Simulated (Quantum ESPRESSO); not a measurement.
## Ge4PSi2Al (input and log of a self-consistent run)

Computed values, not a measurement. The program is pw.x of Quantum ESPRESSO 7.5 (plane-wave density functional theory). The cell is made up: 8 atoms on a zincblende/diamond lattice, with randomly drawn elements, strain and displacements, not relaxed. PseudoDojo standard norm-conserving files (v0.5 for PBE, v0.4.1 for LDA and PBEsol) set the functional; there is no spin polarisation, spin-orbit coupling or dispersion term, and the masses in the input are unused placeholders.

Input:

```
&control calculation='scf', pseudo_dir='./dojo.nc.sr.pbe.v0_5.standard.upf', outdir='./o', disk_io='medium', tprnfor=.true., tstress=.true. /
&system ibrav=0, nat=8, ntyp=4, nbnd=46, ecutwfc=77.98206166, nosym=.true., tot_charge=0,
 occupations='smearing', smearing='fd', degauss=0.0073498644
/
&electrons conv_thr=7.350e-09, electron_maxstep=60, /
ATOMIC_SPECIES
Al 1.0 Al.upf
Ge 1.0 Ge.upf
P 1.0 P.upf
Si 1.0 Si.upf
CELL_PARAMETERS angstrom
5.686 0.0 0.0
0.0 5.686 0.0
0.0 0.0 5.686
ATOMIC_POSITIONS angstrom
Ge 0.0049 -0.0271 0.1037
Ge 0.0659 2.8347 2.819
P 2.7569 0.1713 2.9497
Ge 2.8226 2.7815 -0.0001
Ge 1.4553 1.3598 1.4517
Si 1.5227 4.3482 4.3393
Si 4.2569 1.4771 4.3887
Al 4.1279 4.3603 1.5352
K_POINTS automatic
6 6 6 1 1 1
```

The log is shortened where brackets say so; the opening notice, blank lines, dates and the lines on written files are dropped, and the path of the files is cut. It prints rydbergs, bohrs and kilobars, and counts compression as positive stress.

```
     Program PWSCF v.7.5
     Parallel version (MPI & OpenMP), running on       1 processor cores
     Number of MPI processes:                 1
     Threads/MPI process:                     1
     [start-up lines left out]
     bravais-lattice index     =            0
     lattice parameter (alat)  =      10.7450  a.u.
     unit-cell volume          =    1240.5583 (a.u.)^3
     number of atoms/cell      =            8
     number of atomic types    =            4
     number of electrons       =        72.00
     number of Kohn-Sham states=           46
     kinetic-energy cutoff     =      77.9821  Ry
     charge density cutoff     =     311.9282  Ry
     scf convergence threshold =      7.3E-09
     mixing beta               =       0.7000
     number of iterations used =            8  plain     mixing
     Exchange-correlation= PBE
                           (   1   4   3   4   0   0   0)
     [axes and pseudopotential details left out]
   Cartesian axes
     site n.     atom                  positions (alat units)
         1        Ge     tau(   1) = (   0.0008618  -0.0047661   0.0182378  )
         2        Ge     tau(   2) = (   0.0115899   0.4985403   0.4957791  )
         3        P      tau(   3) = (   0.4848575   0.0301266   0.5187654  )
         4        Ge     tau(   4) = (   0.4964122   0.4891840  -0.0000176  )
         5        Ge     tau(   5) = (   0.2559444   0.2391488   0.2553113  )
         6        Si     tau(   6) = (   0.2677981   0.7647204   0.7631551  )
         7        Si     tau(   7) = (   0.7486634   0.2597784   0.7718431  )
         8        Al     tau(   8) = (   0.7259761   0.7668484   0.2699965  )
     number of k points=   108  Fermi-Dirac smearing, width (Ry)=  0.0073
     Number of k-points >= 100: set verbosity='high' to print them.
     Dense  grid:   115361 G-vectors     FFT dimensions: (  64,  64,  64)
     Estimated max dynamical RAM per process >     165.02 MB
     Initial potential from superposition of free atoms
     starting charge      71.9929, renormalised to      72.0000
     Starting wfcs are   52 randomized atomic wfcs
     total cpu time spent up to now is       50.2 secs
     per-process dynamical memory:    95.8 Mb
     Self-consistent Calculation
     iteration #  1     ecut=    77.98 Ry     beta= 0.70
     Davidson diagonalization with overlap
     ethr =  1.00E-02,  avg # of iterations =  3.3
     Threshold (ethr) on eigenvalues was too large:
     Diagonalizing with lowered threshold
     Davidson diagonalization with overlap
     ethr =  2.34E-04,  avg # of iterations =  6.6
     total cpu time spent up to now is      370.8 secs
     total energy              =    -749.92659725 Ry
     estimated scf accuracy    <       0.18157715 Ry
     iteration #  2     ecut=    77.98 Ry     beta= 0.70
     Davidson diagonalization with overlap
     ethr =  2.52E-04,  avg # of iterations =  2.0
     total cpu time spent up to now is      487.7 secs
     total energy              =    -749.93240391 Ry
     estimated scf accuracy    <       0.03350999 Ry
     iteration #  3     ecut=    77.98 Ry     beta= 0.70
     Davidson diagonalization with overlap
     ethr =  4.65E-05,  avg # of iterations =  3.4
     total cpu time spent up to now is      632.3 secs
     total energy              =    -749.94052538 Ry
     estimated scf accuracy    <       0.02417870 Ry
     iteration #  4     ecut=    77.98 Ry     beta= 0.70
     Davidson diagonalization with overlap
     ethr =  3.36E-05,  avg # of iterations =  2.1
     total cpu time spent up to now is      734.8 secs
     total energy              =    -749.94513706 Ry
     estimated scf accuracy    <       0.00072993 Ry
     iteration #  5     ecut=    77.98 Ry     beta= 0.70
     Davidson diagonalization with overlap
     ethr =  1.01E-06,  avg # of iterations =  7.4
     total cpu time spent up to now is      873.9 secs
     total energy              =    -749.94533266 Ry
     estimated scf accuracy    <       0.00005958 Ry
     iteration #  6     ecut=    77.98 Ry     beta= 0.70
     Davidson diagonalization with overlap
     ethr =  8.28E-08,  avg # of iterations =  3.0
     total cpu time spent up to now is      986.2 secs
     total energy              =    -749.94534899 Ry
     estimated scf accuracy    <       0.00001985 Ry
     iteration #  7     ecut=    77.98 Ry     beta= 0.70
     Davidson diagonalization with overlap
     ethr =  2.76E-08,  avg # of iterations =  2.0
     total cpu time spent up to now is     1089.3 secs
     total energy              =    -749.94535306 Ry
     estimated scf accuracy    <       0.00000055 Ry
     iteration #  8     ecut=    77.98 Ry     beta= 0.70
     Davidson diagonalization with overlap
     ethr =  7.63E-10,  avg # of iterations =  4.0
     total cpu time spent up to now is     1216.3 secs
     total energy              =    -749.94535324 Ry
     estimated scf accuracy    <       0.00000012 Ry
     iteration #  9     ecut=    77.98 Ry     beta= 0.70
     Davidson diagonalization with overlap
     ethr =  1.71E-10,  avg # of iterations =  2.0
     total cpu time spent up to now is     1348.3 secs
     total energy              =    -749.94535327 Ry
     estimated scf accuracy    <       0.00000003 Ry
     iteration # 10     ecut=    77.98 Ry     beta= 0.70
     Davidson diagonalization with overlap
     ethr =  4.23E-11,  avg # of iterations =  2.0
     total cpu time spent up to now is     1513.5 secs
     End of self-consistent calculation
     [lines on levels left out]
!    total energy              =    -749.94535328 Ry
     estimated scf accuracy    <          3.5E-09 Ry
     smearing contrib. (-TS)   =      -0.00200798 Ry
     internal energy E=F+TS    =    -749.94334530 Ry
     The total energy is F=E-TS. E is the sum of the following terms:
     one-electron contribution =    -461.76832953 Ry
     hartree contribution      =     272.27781993 Ry
     xc contribution           =    -186.78627066 Ry
     ewald contribution        =    -373.66656503 Ry
     convergence has been achieved in  10 iterations
     Forces acting on atoms (cartesian axes, Ry/au):
     atom    1 type  2   force =    -0.02244290   -0.02008491   -0.02355074
     atom    2 type  2   force =    -0.02945497    0.03684838    0.03110932
     atom    3 type  3   force =     0.04879498   -0.04400512    0.03144934
     atom    4 type  2   force =     0.01512605    0.04924117    0.02492432
     atom    5 type  2   force =    -0.02325292    0.02981662   -0.00624792
     atom    6 type  4   force =    -0.03768449   -0.01605506   -0.02201896
     atom    7 type  4   force =     0.03749106   -0.01255876   -0.03931893
     atom    8 type  1   force =     0.01142320   -0.02320231    0.00365356
     Total force =     0.143733     Total SCF correction =     0.000325
     Computing stress (Cartesian axis) and pressure
          total   stress  (Ry/bohr**3)                   (kbar)     P=      -14.62
  -0.00009476  -0.00005077  -0.00000431          -13.94       -7.47       -0.63
  -0.00005077  -0.00009570  -0.00001688           -7.47      -14.08       -2.48
  -0.00000431  -0.00001688  -0.00010765           -0.63       -2.48      -15.84
     init_run     :     47.58s CPU     50.11s WALL (       1 calls)
     electrons    :   1442.71s CPU   1463.36s WALL (       1 calls)
     forces       :     25.22s CPU     25.50s WALL (       1 calls)
     stress       :     77.27s CPU     77.62s WALL (       1 calls)
     [timing details left out]
     PWSCF        :  26m33.75s CPU  27m 1.28s WALL
     JOB DONE.
```

In other units: free energy -10203.526 eV for the cell, pressure -1.46 GPa, largest force component 1.266 eV/Å. A rerun of a related cell, with the same atoms placed differently, at 1347 eV and a 8 x 8 x 8 mesh moved values by no more than 0.002 eV in energy, 0.02 GPa in stress and 0.006 eV/Å in force.